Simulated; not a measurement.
## La3Os: Field gradients at the nuclei

The cell is a computed structure from the Materials Project (it need not be an observed phase), atoms as given.

```
La Os
1.0
     7.49141    0.00000    0.00000
     0.00000   10.11665    0.00000
     0.00000    0.00000    6.61813
La Os
12 4
Direct
  0.67025 0.07025 0.32612
  0.17025 0.42975 0.17388
  0.32975 0.57025 0.67388
  0.82975 0.92975 0.82612
  0.32975 0.92975 0.67388
  0.82975 0.57025 0.82612
  0.67025 0.42975 0.32612
  0.17025 0.07025 0.17388
  0.54452 0.25000 0.84839
  0.04452 0.25000 0.65161
  0.45548 0.75000 0.15161
  0.95548 0.75000 0.34839
  0.88098 0.25000 0.05292
  0.38098 0.25000 0.44708
  0.11902 0.75000 0.94708
  0.61902 0.75000 0.55292
```

Sites (sets of like atoms) are named by element and the number of their first atom in this list.

Computed with an electronic-structure code: DFT, r2SCAN, plane waves and PAW, scalar-relativistic, 500 eV cutoff, Γ-centred 5×4×5 k-points, Fermi–Dirac smearing 0.05 eV.

Conventions: |V_zz| ≥ |V_yy| ≥ |V_xx|, η = (V_xx − V_yy)/V_zz, C_Q = eQV_zz/h. Directions are in the Cartesian axes of the cell vectors above, for the atom listed; none is given where the gradient is under 0.02 or η is above 0.95.

(1) Give the quadrupolar parameters of the distinct sites.

Answers

(1) 

```
site  first atom                      first shell  V_zz (10²¹ V/m²)     η  direction of V_zz (x, y, z)
 La1           1  2 Os at 2.94–3.01 Å, angle 100°             -7.47  0.52              0.18 0.87 -0.47
 La9           9  2 Os at 2.86–2.92 Å, angle 143°              5.30  0.30               0.00 1.00 0.00
  Os          13              6 La at 2.86–3.01 Å            -13.46  0.60               0.00 1.00 0.00
```

At La9 V_zz stands upright on the plane of its two bonds (within 1°).

With no gap above 0.1 eV, as in a metal, the gradients can converge slowly in k. Spin–orbit coupling is left out, which by the program's warning shifts gradients at and beside heavy atoms such as Os by some per cent, and by up to a factor of two.

Timing: the run behind this (16 atoms in its input) needed 6.9 min of wall time on one thread of Arm Neoverse V2, with a peak memory of 2.5 GiB. The command was `dft run input.yaml --threads 1 --pin off --max-ram 3072MiB --backend cpu --events-out ev --progress --plain --runs-dir out`. The host was shared, so the time is rough. The program was a development build.
